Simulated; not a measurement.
NaCuO2 in space group C2/m (No. 12; Na on 2c, Cu on 2a, O on 4i) under volume change, DFT-r²SCAN with PAW potentials, shape and atoms relaxed at each volume.

```
V (Å³/atom)  E − E(relaxed) (meV/atom)  P (GPa)  gap on the k-mesh (eV)
-----------  -------------------------  -------  ----------------------
10.357                               …        …                       …
10.698                             7.8     3.88                    0.85
11.039                             1.8     1.78                    0.87
11.381                             0.0     0.01                    0.88
11.722                             1.7    -1.58                    0.89
12.064                               …        …                       …
12.405                            14.2    -4.17                    0.90
```

Task: Complete the blanks.

Result: 
- 12.064, E − E(relaxed) (meV/atom): 6.6
- 12.064, P (GPa): -2.99
- 12.064, gap on the k-mesh (eV): 0.89
- 10.357, E − E(relaxed) (meV/atom): 18.6
- 10.357, P (GPa): 6.45
- 10.357, gap on the k-mesh (eV): 0.82

Task: What does a third-order Birch–Murnaghan fit give for V₀, B₀ and B′?

Result: V₀ = 11.37 Å³/atom, B₀ = 56.8 GPa, B′ = 4.0.

Task: How does the gap respond to pressure near equilibrium?

Result: dE_g/d ln V ≈ 0.4 eV, so dE_g/dP = −(dE_g/d ln V)/B₀ ≈ -7.3 meV/GPa (for the gap sampled on this mesh).

The first step of the workflow began from a Materials Project structure, measured or hypothetical; the Crystallography Open Database files this formula in space group No. 12, but the cells were not matched. Its standing as an ambient phase is unchecked. Symmetry was held in the r²SCAN relaxation; of distortions, only those at the zone centre were tested. No spin polarisation was allowed. No Hubbard U is applied.

Potentials: the later of the program's two PAW sets.
